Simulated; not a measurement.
Electric field gradients in SnO under strain

The cell is a measured structure from the Crystallography Open Database (COD), relaxed with PBE at fixed cell and then changed (z compressed by 2 %, ions relaxed).

```
CELL_PARAMETERS angstrom
3.79860 0.00000 0.00000
0.00000 3.79860 0.00000
0.00000 0.00000 4.74398
ATOMIC_POSITIONS crystal
Sn 0.50000 0.00000 0.24641
Sn 0.00000 0.50000 0.75359
O 0.00000 0.00000 0.00000
O 0.50000 0.50000 0.00000
```

Atoms are numbered from 1 in the order listed; like atoms form one site, named after its first atom.

The numbers come from a DFT calculation (PBE, plane waves and PAW, scalar-relativistic, 420 eV cutoff, Γ-centred 12×12×10 k-points, Fermi–Dirac smearing 0.05 eV).

Conventions: |V_zz| ≥ |V_yy| ≥ |V_xx|, η = (V_xx − V_yy)/V_zz, C_Q = eQV_zz/h. ν_Q = 3|C_Q|/[2I(2I − 1)].

¹⁷O: I = 5/2, Q = -25.58 mb. Nuclear quadrupole moments: year-2017 set (Pyykkö).

Problem. Give the quadrupolar parameters of the distinct sites.

Solution. 

| site | atoms (order as listed) | first shell | C_Q (MHz) | η | ν_Q (MHz) |
| --- | --- | --- | --- | --- | --- |
| O | 3, 4 | 4 Sn at 2.23 Å | -0.362 | 0.00 | 0.054 |

An axis of threefold or higher order runs through O, so V_zz lies along it and η is zero.

Sn has no stable isotope with a ground-state quadrupole moment in the table, so these sites are left out.

The run finds no gap above 0.1 eV (a metal, or nearly one), so the gradients can move by 10 % or more with the k-mesh. Without spin–orbit coupling (the program notes it for Sn) the gradients can shift by some per cent, and by up to a factor of two, as the program warns. Semilocal functionals make gaps too small and can close them, so the real compound need not be a metal.

Cost: the run behind this (4 atoms in its input) took 28 s (wall time) on one thread of Intel Xeon 6975P-C (Granite Rapids), with a peak memory of 0.59 GiB. The command was `dft run input.yaml --threads 1 --pin off --max-ram 3072MiB --backend cpu --events-out ev --progress --plain --runs-dir out`. The host was shared, so the time is rough. The program was a development build.
